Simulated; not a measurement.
Consider the following.

ScPdN₂:
```xyz
4
Lattice="1.6423 0.9482 5.9444 -1.6423 0.9482 5.9444 0.0000 -1.8964 5.9444" Properties=species:S:1:pos:R:3 pbc="T T T"
Sc     0.0000     0.0000     8.9166
Pd     0.0000     0.0000     0.0000
N      0.0000     0.0000    15.9344
N      0.0000     0.0000     1.8988
```

This is the PBE-relaxed structure.

Question: All from PBE in a plane-wave PAW code, unless another level is named. Give the electronic character.

Answer: metallic (no gap).

Question: Predict the formation energy from the elements (no fitted shifts).

Answer: -0.12 eV/atom.

Question: Predict the density of states at the Fermi level.

Answer: 1.1 states/eV per atom (mean over ±0.08 eV).

Space group R-3m. The start of the workflow was typed in or built on a structure type; neither database checked (COD, Materials Project) lists it. Whether it is the stable phase at ambient conditions was not checked. The PBE relaxation kept the symmetry of its start; its stability against distortions is not shown here. The run is not spin-polarised. With an odd number of electrons in the cell and no spin polarisation, the count alone makes it a metal. The references are the lowest solids computed at this level, not always the standard phases (solids in place of the gases). Scalar-relativistic: spin–orbit coupling is off unless named, which matters more the heavier the elements.

Potentials: the earlier of the program's two PAW sets.
